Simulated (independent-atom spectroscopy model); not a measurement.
Calculated: specular X-ray reflectivity by Parratt recursion with Névot-Croce roughness and Henke factors; no beam divergence or background; θ is the grazing angle of incidence, not 2θ. Photon energy 8047.8 eV (λ = 1.5406 Å).

**Question.** A film of BaTiO₃ lies on GaAs (density 5.32 g/cm³, roughness 0.59 nm). What thickness, density and surface roughness give this curve?

```tsv
θ (°)	log₁₀ R
0.09	-0.03
0.13	-0.04
0.17	-0.06
0.21	-0.08
0.25	-0.11
0.29	-0.17
0.33	-0.38
0.37	-0.93
0.41	-1.16
0.45	-1.46
0.49	-1.79
0.53	-1.83
0.57	-2.01
0.61	-2.32
0.65	-2.38
0.69	-2.41
0.73	-2.63
0.77	-2.86
0.81	-2.84
0.85	-2.88
0.89	-3.11
0.93	-3.31
0.97	-3.26
1.01	-3.30
1.05	-3.52
1.09	-3.70
1.13	-3.65
1.17	-3.67
1.21	-3.88
1.25	-4.08
1.29	-4.03
1.33	-4.03
1.37	-4.22
1.41	-4.43
1.45	-4.39
1.49	-4.37
1.53	-4.54
1.57	-4.77
1.61	-4.76
1.65	-4.71
1.69	-4.85
1.73	-5.10
1.77	-5.13
1.81	-5.06
1.85	-5.17
1.89	-5.42
1.93	-5.50
1.97	-5.42
2.01	-5.49
2.05	-5.73
2.09	-5.87
2.13	-5.79
2.17	-5.82
2.21	-6.05
2.25	-6.24
2.29	-6.17
2.33	-6.17
2.37	-6.36
2.41	-6.60
2.45	-6.57
```

**Answer.** The curve was made with thickness 26 nm, density 5.96 g/cm³ and roughness 0.6 nm. In a fit the fringe spacing fixes the thickness, the fringe contrast, and the critical angle where the film's is the higher one, the density, and the decay at high angle the roughness. Three successive clear minima on this grid, from 2.09° to 2.41°, give λ/(2Δsin θ) ≈ 28 nm without a refraction correction.
